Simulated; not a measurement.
Given:

C:
```
C
1.0
    3.55636     0.00000     0.00000
   -1.77818     3.07990     0.00000
    0.00000     0.00000     3.35726
C
6
Direct
  0.23240   0.46480   0.25000
  0.53520   0.76760   0.58333
  0.23240   0.76760   0.91667
  0.76760   0.53520   0.75000
  0.46480   0.23240   0.08333
  0.76760   0.23240   0.41667
```

This is the PBEsol-relaxed structure.

Question: All from the unnamed program at the PBEsol level (PAW), unless another level is named. Estimate the zero-point energy.

Answer: 175.9 meV/atom.

Question: Give the Young's modulus.

Answer: 937 GPa.

Question: Predict the vibrational entropy at 300 K.

Answer: 2.6 J/(K·mol of atoms).

Space group P6_122. The start of the workflow was typed in or built on a structure type; neither database checked (COD, Materials Project) lists it. It is not the phase usual at ambient conditions (space group No. 194, 227). Symmetry was held in the PBEsol relaxation; phonons on a q-mesh show no instability.

Potentials: the earlier of the program's two PAW sets. The files were generated under PBE; for other functionals the program regenerates the frozen cores, and for LDA and PBEsol the local potential too.
